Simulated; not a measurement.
## ThB (CrB-type structure)

Method: PBEsol, scalar-relativistic; no spin polarisation; PAW, 420 eV, Γ-centred 10×10×10 mesh, 0.05 eV Gaussian smearing; PAW files: the program's generated set soft_2.

```xyz
4
Lattice="1.8311 -6.6226 0.0000 1.8311 6.6226 0.0000 0.0000 0.0000 3.2331" Properties=species:S:1:pos:R:3 pbc="T T T"
Th    1.8311   -4.9822    0.8083
Th    1.8311    4.9822    2.4248
B     1.8311   -0.3489    0.8083
B     1.8311    0.3489    2.4248
```

The start was a prototype's sites filled with these elements, not a measured cell.

Cell and atoms are those of this level's equilibrium.

The cell has space group Cmcm (read at 0.01 Å). In it the stress is -0.08, -0.04, -0.09, 0.00, 0.00, 0.00 GPa and the largest force component 0.010 eV/Å. Each change below starts from this cell, without further relaxation. Stress is in GPa, positive in compression, in the order xx, yy, zz, yz, xz, xy; energies are counted from the cell above and are free energies with the smearing's entropy, which match forces and stress in a metal.

Problem. What happens when atom 3 (B) is moved by 0.12 Å along y?

Solution. The energy changes by 66.5 meV per cell, and the force on it along the shift is -1.092 eV/Å (−F/u = 9.10 eV/Å²). Stress: 0.84, 1.53, 0.84, 0.00, 0.00, 0.00.
```tsv
atom	Fx (eV/Å)	Fy	Fz
Th1	0.000	0.581	0.000
Th2	0.000	0.187	0.000
B3	0.000	-1.092	0.000
B4	0.000	0.324	0.000
```

Problem. What stress follows from an engineering strain of 3 % in yz, atoms carried along?

Solution. -0.02, 0.00, -0.03, -2.23, 0.00, 0.00 GPa; the energy changes by 16.2 meV per cell.
| atom | Fx (eV/Å) | Fy | Fz |
| --- | --- | --- | --- |
| Th1 | 0.000 | 0.008 | -0.261 |
| Th2 | 0.000 | -0.008 | 0.261 |
| B3 | 0.000 | -0.015 | 0.143 |
| B4 | 0.000 | 0.015 | -0.143 |
The change of the stress over the strain gives a clamped-atom stiffness of about 74 GPa for this component.
In a harmonic crystal the energy would rise by V(½Cε² − σ₀ε), with σ₀ the stress of the unstrained cell, = 16.3 meV, which matches.

For elements this heavy, spin–orbit coupling would shift levels and gaps; it isn't included here.

Run times: 3 timed runs behind this (PBEsol single point; inputs of 4 atoms) needed 5.4 to 12 s of wall time each, on 4 threads (processor not recorded). The program was a development build.
